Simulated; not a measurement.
According to PBE in a plane-wave PAW code, ScS in the rock salt structure (Fm-3m) relaxes to a = 5.218 Å. Sc has 6 nearest neighbours from 2.61 Å (octahedral); S has 6 nearest neighbours from 2.61 Å (octahedral). Against the elements it lies at -1.89 eV/atom, with no fitted shifts.

Electronic character: metallic (no gap).

The first step of the workflow began from a Materials Project structure, measured or hypothetical; the Crystallography Open Database files this formula in space group No. 225, but the cells were not matched. Its standing as an ambient phase is unchecked. The cell was relaxed with PBE under the symmetry of its start; its stability against distortions is not shown here. The run is not spin-polarised. With an odd number of electrons in the cell and no spin polarisation, the count alone makes it a metal. The references are the lowest solids computed at this level, not always the standard phases.

Potentials: the later of the program's two PAW sets.
